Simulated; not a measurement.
Consider the following.

CoSn2:
```yaml
crystal:
  lattice:
    - [-3.15301, 3.15301, 2.71776]
    - [3.15301, -3.15301, 2.71776]
    - [3.15301, 3.15301, -2.71776]
  atoms:
    - { symbol: Co, position: [0.25000, 0.25000, 0.00000] }
    - { symbol: Co, position: [0.75000, 0.75000, 0.00000] }
    - { symbol: Sn, position: [0.16672, 0.33328, 0.50000] }
    - { symbol: Sn, position: [0.83328, 0.66672, 0.50000] }
    - { symbol: Sn, position: [0.33328, 0.83328, 0.16656] }
    - { symbol: Sn, position: [0.66672, 0.16672, 0.83344] }
```

This is the r²SCAN-relaxed structure.

### Question
All from DFT-r²SCAN with PAW potentials, unless another level is named. Predict the formation energy from the elements (no fitted shifts).

### Answer
119 meV/atom.

### Question
Predict the density of states at the Fermi level.

### Answer
0.44 states/eV per atom (mean over ±0.08 eV).

### Question
Give the gap with spin–orbit coupling.

### Answer
none (metallic).

Space group I4/mcm. The first step of the workflow began from a Materials Project structure, measured or hypothetical; the Crystallography Open Database files this formula in space group No. 140, but the cells were not matched. Its standing as an ambient phase is unchecked. The r²SCAN relaxation kept the symmetry of its start; its stability against distortions is not shown here. The run is not spin-polarised. The references are the lowest solids computed at this level, not always the standard phases. Scalar-relativistic: spin–orbit coupling is off unless named, which matters more the heavier the elements.

Potentials: the later of the program's two PAW sets.
